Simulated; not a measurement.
Simulated powder pattern, Cu Kα, λ = 1.54184 Å (kinematic, ideal powder, no thermal factors, no anomalous dispersion; the 30 strongest lines at most, above 1 %, up to 2θ = 90°):

```tsv
2θ (°)	d (Å)	I/Imax (%)
38.43	2.342	25
42.37	2.133	25
44.11	2.053	100
58.53	1.577	14
69.51	1.352	16
78.72	1.216	17
82.33	1.171	2.6
84.90	1.142	19
86.09	1.129	14
```

The pattern belongs to a structure relaxed with DFT-r²SCAN with PAW potentials.

### Question
Which compound is it?
A) Ru, hcp (Mg type)
B) Hf, hcp (Mg type)
C) Ga, hcp (Mg type)
D) LaGe2Ru2, I4/mmm (La on 2a, Ge on 4e, Ru on 4d)

### Answer
A, Ru, hcp (Mg type)

### Question
Give the lattice parameters.

### Answer
a = 2.705 Å, c = 4.266 Å.

Space group P6_3/mmc (hcp (Mg type)). The cell was relaxed with r²SCAN under the symmetry of its start. No spin polarisation was allowed. Axis ratios of metals converge slowly with the k-mesh, so a and c are less sure than the volume.

Potentials: the earlier of the program's two PAW sets.
